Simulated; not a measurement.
Given:

ScRu:
```
ScRu
1.0
    3.19318     0.00000     0.00000
    0.00000     3.19318     0.00000
    0.00000     0.00000     3.19318
Sc Ru
1 1
Direct
  0.50000   0.50000   0.50000
  0.00000   0.00000   0.00000
```

This is the r²SCAN-relaxed structure.

Q: All from the unnamed program at the r²SCAN level (PAW), unless another level is named. Give the formation energy from the elements (no fitted shifts).

A: -0.58 eV/atom.

Q: Next, the density of states at the Fermi level?

A: 0.72 states/eV per atom (mean over ±0.08 eV).

Space group Pm-3m (CsCl type). The workflow started from a Materials Project entry (that database holds measured and hypothetical structures alike); the Crystallography Open Database files this formula in space group No. 221, but the cells were not matched. Whether it is the stable phase at ambient conditions was not checked. The cell was relaxed with r²SCAN under the symmetry of its start; its stability against distortions is not shown here. The run is not spin-polarised. The references are the lowest solids computed at this level, not always the standard phases. Spin–orbit coupling is left out wherever it is not named.

Potentials: the later of the program's two PAW sets.
